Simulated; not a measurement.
YSiNO₂:
```yaml
crystal:
  lattice:
    - [3.57481, 0.00000, 0.00000]
    - [0.00000, 3.57481, 0.00000]
    - [0.00000, 0.00000, 3.68476]
  atoms:
    - { symbol: Y, position: [0.00000, 0.00000, 0.50000] }
    - { symbol: Si, position: [0.50000, 0.50000, 0.00000] }
    - { symbol: N, position: [0.50000, 0.50000, 0.50000] }
    - { symbol: O, position: [0.50000, 0.00000, 0.00000] }
    - { symbol: O, position: [0.00000, 0.50000, 0.00000] }
```

x, y and z are the axes in which the lattice vectors are written.

**Question.** Give the high-frequency dielectric tensor and the Born effective charge tensors of the independent atoms from DFPT, DFT-PBEsol with PAW potentials.

**Answer.** 
ε∞:
```
6.04  0.00  0.00
0.00  6.04  0.00
0.00  0.00  5.29
```
Z* of atom 1 (Y), rows: field, columns: displacement, in e:
```
4.64  0.00  0.00
0.00  4.64  0.00
0.00  0.00  3.89
```
Z* of atom 2 (Si), rows: field, columns: displacement, in e:
```
3.95  0.00  0.00
0.00  3.95  0.00
0.00  0.00  4.32
```
Z* of atom 3 (N), rows: field, columns: displacement, in e:
```
-3.25   0.00   0.00
 0.00  -3.25   0.00
 0.00   0.00  -3.35
```
Z* of atom 4 (O), rows: field, columns: displacement, in e:
```
-2.07   0.00   0.00
 0.00  -3.27   0.00
 0.00   0.00  -2.43
```

Space group P4/mmm. The start of the workflow was typed in or built on a structure type; neither database checked (COD, Materials Project) lists it. COD files the formula under space group No. 15, 63. Whether it is the stable phase at ambient conditions was not checked. The PBEsol relaxation kept the symmetry of its start. At this level the phase is dynamically unstable (imaginary phonons). No spin polarisation was allowed. Scalar-relativistic: spin–orbit coupling is off unless named, which matters more the heavier the elements.

Potentials: the earlier of the program's two PAW sets. The files were generated under PBE; for other functionals the program regenerates the frozen cores, and for LDA and PBEsol the local potential too.
